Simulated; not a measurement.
Problem. Si3N4 in space group Fd-3m (No. 227; Si on 16c, Si on 8b, N on 32e) is relaxed with DFT-PBEsol with PAW potentials. What lattice parameters of the conventional cell result?

Solution. a = 7.744 Å.

Problem. Give the free coordinates with the occupied sites.

Solution. In one choice of origin and axes:

```
atom  site  symmetry       x       y       z
----  ----  --------  ------  ------  ------
Si     16c      .-3m  0.1250  0.1250  0.1250
Si      8b      -43m  0.5000  0.5000  0.5000
N      32e       .3m  0.3676  0.3676  0.3676
```

Problem. Is it a metal or does it have a gap at this level?

Solution. A gap of 3.29 eV, indirect.

The PBEsol relaxation kept the symmetry of its start; of distortions, only those at the zone centre were tested.

Potentials: the later of the program's two PAW sets.
